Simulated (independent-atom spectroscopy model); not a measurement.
X-ray reflectivity of Sn / GaAs

Calculated: specular X-ray reflectivity by Parratt recursion with Névot-Croce roughness and Henke factors; no beam divergence or background; θ is the grazing angle of incidence, not 2θ. Photon energy 8047.8 eV; layers from the top.

```tsv
layer	density (g/cm³)	thickness (nm)	roughness of its top (nm)
Sn	7.21	25.2	0.61
GaAs	5.32	substrate	0.71
```

```tsv
θ (°)	log₁₀ R
0.09	-0.03
0.13	-0.04
0.17	-0.05
0.21	-0.07
0.25	-0.09
0.29	-0.13
0.33	-0.22
0.37	-0.51
0.41	-1.03
0.45	-1.14
0.49	-1.60
0.53	-1.74
0.57	-1.75
0.61	-2.07
0.65	-2.36
0.69	-2.26
0.73	-2.34
0.77	-2.70
0.81	-2.85
0.85	-2.72
0.89	-2.82
0.93	-3.16
0.97	-3.28
1.01	-3.15
1.05	-3.23
1.09	-3.54
1.13	-3.70
1.17	-3.56
1.21	-3.59
1.25	-3.86
1.29	-4.09
1.33	-3.97
1.37	-3.95
1.41	-4.17
1.45	-4.44
1.49	-4.37
1.53	-4.31
1.57	-4.47
1.61	-4.76
1.65	-4.77
```

The reflectivity stays below one half from 0.37° on. Away from its ends the grid shows 6 minima deeper than 0.02 in log₁₀ R, and log₁₀ R is -4.8 at 1.65°.
